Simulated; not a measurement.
A starting guess for KI:

```yaml
crystal:
  lattice:
    - [0.00000, 3.52455, 3.52455]
    - [3.52455, 0.00000, 3.52455]
    - [3.52455, 3.52455, 0.00000]
  atoms:
    - { symbol: K, position: [0.00000, 0.00000, 0.00000] }
    - { symbol: I, position: [0.50000, 0.50000, 0.50000] }
```

Q: What pressure does PBEsol (plane waves, PAW) find here?

A: -0.2 GPa.

Q: Cell and atoms are relaxed under the start's symmetry. What changes?

A: The volume shrinks by 1.8 % and the energy changes by -1 meV/atom; space group Fm-3m. Structure at the end of this first relaxation, on a coarse k-mesh:
```yaml
crystal:
  lattice:
    - [0.00000, 3.50299, 3.50299]
    - [3.50299, 0.00000, 3.50299]
    - [3.50299, 3.50299, 0.00000]
  atoms:
    - { symbol: K, position: [0.00000, 0.00000, 0.00000] }
    - { symbol: I, position: [0.50000, 0.50000, 0.50000] }
```

The PBEsol relaxation kept the symmetry of its start. Scalar-relativistic: spin–orbit coupling is off unless named, which matters more the heavier the elements.

Potentials: the later of the program's two PAW sets.
